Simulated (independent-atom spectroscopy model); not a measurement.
Simulated: angle-resolved photoelectron peak ratio of a uniform film on a substrate, with effective attenuation lengths from TPP-2M inelastic mean free paths (nominal band gaps) corrected for elastic scattering by the single-scattering albedo, Dirac-Hartree-Slater cross sections, magic-angle geometry in the dipole approximation. Angles are from the surface normal. Film In (6.58 g/cm³) on SrTiO₃ (5.12 g/cm³), photon energy 9251.7 eV, peaks In 2p3/2 (film) and Ti 1s (substrate).

Attenuation lengths: 9.03 nm for the film peak in the film, 7.18 nm for the substrate peak in the film and 5.83 nm in the substrate.

Question: The model is R = R∞·[1 − exp(−d/(L_f cos θ))]/exp(−d/(L_s cos θ)), with L_f and L_s the lengths of the film and substrate peaks in the film, and R∞ = 3.575 the ratio of the two bulk signals. How thick is the film?

```
emission angle (°)  film/substrate ratio
                 0                  2.55
                10                  2.60
                20                  2.78
                30                  3.12
                40                  3.75
                45                  4.24
                50                  4.93
                55                  5.96
```

Answer: d = 4.4 nm. At normal emission 1 − exp(−d/L_f) = 0.386 and exp(−d/L_s) = 0.542, which gives R ≈ 2.55.
